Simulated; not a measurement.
RbCl:
```yaml
crystal:
  lattice:
    - [0.00000, 3.30741, 3.30741]
    - [3.30741, 0.00000, 3.30741]
    - [3.30741, 3.30741, 0.00000]
  atoms:
    - { symbol: Rb, position: [0.00000, 0.00000, 0.00000] }
    - { symbol: Cl, position: [0.50000, 0.50000, 0.50000] }
```

r²SCAN in a plane-wave PAW code gives a gap of 5.55 eV without spin–orbit coupling, maximum at Γ, minimum at Γ.

**Question.** What happens when spin–orbit coupling is switched on?

**Answer.** The gap falls by 0.04 eV, to 5.51 eV; maximum at Γ, minimum at Γ.

**Question.** How large is the spin–orbit splitting of the valence top at Γ?

**Answer.** The fourfold level lies 0.13 eV above the split-off pair.

**Question.** Give the electron effective mass with spin–orbit coupling.

**Answer.** 0.43 mₑ (isotropic).

**Question.** Give the hole effective mass with spin–orbit coupling, band 1 of 2 at the edge.

**Answer.** 8.2 along [100], 3.8 along [110], 3.0 along [111] (mₑ).

**Question.** Give the hole effective mass with spin–orbit coupling, band 2 of 2 at the edge.

**Answer.** 1.0 along [100], 1.2 along [110], 1.3 along [111] (mₑ).

Space group Fm-3m (rock salt). The r²SCAN relaxation kept the symmetry of its start; phonons on a q-mesh show no instability.

Potentials: the later of the program's two PAW sets.
